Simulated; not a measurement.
SrHfO$_{3}$:
```
CELL_PARAMETERS angstrom
      4.10580     0.00000     0.00000
      0.00000     4.10580     0.00000
      0.00000     0.00000     4.10580
ATOMIC_POSITIONS crystal
  Sr 0.50000 0.50000 0.50000
  Hf 0.00000 0.00000 0.00000
  O  0.00000 0.50000 0.00000
  O  0.50000 0.00000 0.00000
  O  0.00000 0.00000 0.50000
```

Relaxed with PBEsol.

Give charges and volumes of the independent atoms from Bader basins, with the unnamed program at the PBEsol level (PAW).



```json
[
 {"atom": "Sr1", "Bader charge (e)": "+1.59", "Bader volume (Å³)": "17.3"},
 {"atom": "Hf2", "Bader charge (e)": "+2.56", "Bader volume (Å³)": "9.7"},
 {"atom": "O3", "Bader charge (e)": "-1.38", "Bader volume (Å³)": "14.1"}
]
```

Space group Pm-3m (cubic perovskite). The first step of the workflow began from a Materials Project structure, measured or hypothetical; the Crystallography Open Database files this formula in space group No. 221, but the cells were not matched. Its standing as an ambient phase is unchecked. Symmetry was held in the PBEsol relaxation; its stability against distortions is not shown here. The run is not spin-polarised. Scalar-relativistic: spin–orbit coupling is off unless named, which matters more the heavier the elements.

Potentials: the later of the program's two PAW sets.
